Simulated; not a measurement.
In (body-centred tetragonal), relaxed and computed with several functionals (plane waves, PAW).

```json
[
 {"functional": "PBE+D3(BJ)", "a (Å)": "3.394", "c (Å)": "4.525", "V (Å³/atom)": "26.07"},
 {"functional": "LDA", "a (Å)": "3.332", "c (Å)": "4.432", "V (Å³/atom)": "24.61"},
 {"functional": "PBE", "a (Å)": "3.453", "c (Å)": "4.604", "V (Å³/atom)": "27.44"},
 {"functional": "PBEsol", "a (Å)": "3.373", "c (Å)": "4.492", "V (Å³/atom)": "25.56"}
]
```

Relaxed far from the usual cell of the phase: In, body-centred tetragonal with PBE+D3(BJ); In, body-centred tetragonal with LDA; In, body-centred tetragonal with PBE; In, body-centred tetragonal with PBEsol. All cells were relaxed under the symmetry of their starts (and spin orders); stability against distortions was not tested throughout. Scalar-relativistic: spin–orbit coupling is off unless named, which matters more the heavier the elements.

Potentials: the earlier of the program's two PAW sets. The files were generated under PBE; for other functionals the program regenerates the frozen cores, and for LDA and PBEsol the local potential too.

The program is a plane-wave DFT code.
